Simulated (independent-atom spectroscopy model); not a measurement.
## X-ray reflectivity of CeO₂ / GaAs

Simulated: specular X-ray reflectivity by Parratt recursion with Névot-Croce roughness and Henke factors; no beam divergence or background; θ is the grazing angle of incidence, not 2θ. Photon energy 8047.8 eV; layers from the top.

| layer | density (g/cm³) | thickness (nm) | roughness of its top (nm) |
| --- | --- | --- | --- |
| CeO₂ | 6.82 | 52.2 | 0.82 |
| GaAs | 5.32 | substrate | 0.22 |

| θ (°) | log₁₀ R |
| --- | --- |
| 0.07 | -0.03 |
| 0.09 | -0.03 |
| 0.11 | -0.04 |
| 0.13 | -0.05 |
| 0.15 | -0.06 |
| 0.17 | -0.07 |
| 0.19 | -0.08 |
| 0.21 | -0.09 |
| 0.23 | -0.11 |
| 0.25 | -0.13 |
| 0.27 | -0.15 |
| 0.29 | -0.19 |
| 0.31 | -0.23 |
| 0.33 | -0.32 |
| 0.35 | -0.49 |
| 0.37 | -0.70 |
| 0.39 | -0.92 |
| 0.41 | -1.07 |
| 0.43 | -1.27 |
| 0.45 | -1.36 |
| 0.47 | -1.49 |
| 0.49 | -1.67 |
| 0.51 | -1.69 |
| 0.53 | -1.81 |
| 0.55 | -2.00 |
| 0.57 | -2.00 |
| 0.59 | -2.04 |
| 0.61 | -2.25 |
| 0.63 | -2.32 |
| 0.65 | -2.27 |
| 0.67 | -2.41 |
| 0.69 | -2.62 |
| 0.71 | -2.57 |
| 0.73 | -2.55 |
| 0.75 | -2.76 |
| 0.77 | -2.92 |
| 0.79 | -2.79 |
| 0.81 | -2.82 |
| 0.83 | -3.08 |
| 0.85 | -3.17 |
| 0.87 | -3.02 |
| 0.89 | -3.08 |
| 0.91 | -3.39 |
| 0.93 | -3.42 |
| 0.95 | -3.24 |
| 0.97 | -3.33 |
| 0.99 | -3.67 |
| 1.01 | -3.66 |
| 1.03 | -3.46 |
| 1.05 | -3.56 |
| 1.07 | -3.95 |
| 1.09 | -3.91 |
| 1.11 | -3.67 |
| 1.13 | -3.77 |
| 1.15 | -4.22 |
| 1.17 | -4.17 |
| 1.19 | -3.88 |
| 1.21 | -3.97 |
| 1.23 | -4.47 |
| 1.25 | -4.45 |

The reflectivity stays below one half from 0.33° on. Away from its ends the grid shows 9 minima deeper than 0.02 in log₁₀ R, and log₁₀ R is -4.4 at 1.25°.
